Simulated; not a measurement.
## ⁵⁷Fe Mössbauer parameters in FeWClO4 under strain

Cell: a Materials Project structure (computed, not necessarily an observed phase), relaxed with PBE at fixed cell and then changed (xy engineering shear strain of +4 %, ions relaxed).

```cif
data_structure
_symmetry_space_group_name_H-M 'P 1'
_symmetry_Int_Tables_number 1
_cell_length_a 6.8011
_cell_length_b 6.8011
_cell_length_c 5.5769
_cell_angle_alpha 90.000
_cell_angle_beta 90.000
_cell_angle_gamma 87.708
_cell_volume 257.76
loop_
_atom_site_label
_atom_site_type_symbol
_atom_site_fract_x
_atom_site_fract_y
_atom_site_fract_z
_atom_site_occupancy
Fe1 Fe 0.00000 0.50000 0.26573 1
Fe2 Fe 0.50000 0.00000 0.73427 1
W3 W 0.00000 0.00000 0.00000 1
W4 W 0.50000 0.50000 0.00000 1
Cl5 Cl 0.00000 0.50000 0.66074 1
Cl6 Cl 0.50000 0.00000 0.33926 1
O7 O 0.21537 0.00000 0.81572 1
O8 O 0.50000 0.28463 0.81572 1
O9 O 0.00000 0.21537 0.18428 1
O10 O 0.00000 0.78463 0.18428 1
O11 O 0.28463 0.50000 0.18428 1
O12 O 0.50000 0.71537 0.81572 1
O13 O 0.78463 0.00000 0.81572 1
O14 O 0.71537 0.50000 0.18428 1
```

Atom numbers follow the list; atoms alike are taken as one site, whose name carries the number of the first.

Level of theory: DFT, PBE, plane waves and PAW, scalar-relativistic, collinear spin, 420 eV cutoff, Γ-centred 3×3×4 k-points, Fermi–Dirac smearing 0.02 eV. Start moments as typed (μB): 5 on each Fe, none on the rest. The program fits them to the shells of the files, so those used differ somewhat.

Isomer shifts (against α-Fe) follow from the electron density at the nucleus, δ = α(ρ − ρ₀), with α = -0.366 mm s⁻¹ a₀³ and ρ₀ = 14904.00 a₀⁻³ from a line fitted to 10 measured compounds at this level of theory (rms miss 0.11 mm/s). ΔE_Q = ½eQV_zz(1 + η²/3)^½ with Q = 0.160 b for the 14.4 keV state. B_c is the Fermi-contact field along the atom's own moment; orbital and dipolar fields are not included.

Task: Give the isomer shift and quadrupole splitting and contact field of each Fe site.

Result: 

```tsv
site	atoms	first shell	ρ − ρ₀ (a₀⁻³)	δ (mm/s)	ΔE_Q (mm/s)	η	|m| (μB)	B_c (T)
Fe	1, 2	4 O at 1.99 Å, 1 Cl at 2.20 Å	-1.54	0.56	0.36	0.50	3.70	-31.5
```

The shift of Fe is typical of high-spin Fe(III).

Runs of this kind can end above the lowest electronic state. With these PAW files V_zz is typically within 2 to 3 % of all-electron values, but misses above 10 % occur on Fe. All moments are parallel here, as the start or the cell imposes; many such compounds order antiparallel, where fields and spin densities carried over to other atoms largely cancel. The magnetic order is the one that the run reached from its start moments, not necessarily the measured one; the program found signs of a lower order. Semilocal functionals underestimate the core's spin polarisation, so contact fields of ionic iron come out too small in magnitude.

The run behind this (14 atoms in its input) took 25 s of wall time on 4 threads of Arm Neoverse V1, with a peak memory of 1.1 GiB. The command was `dft run input.yaml --threads 4 --pin off --max-ram 8192MiB --backend cpu --events-out ev --progress --plain --runs-dir out`. The host was shared with other jobs. The program was a development build.
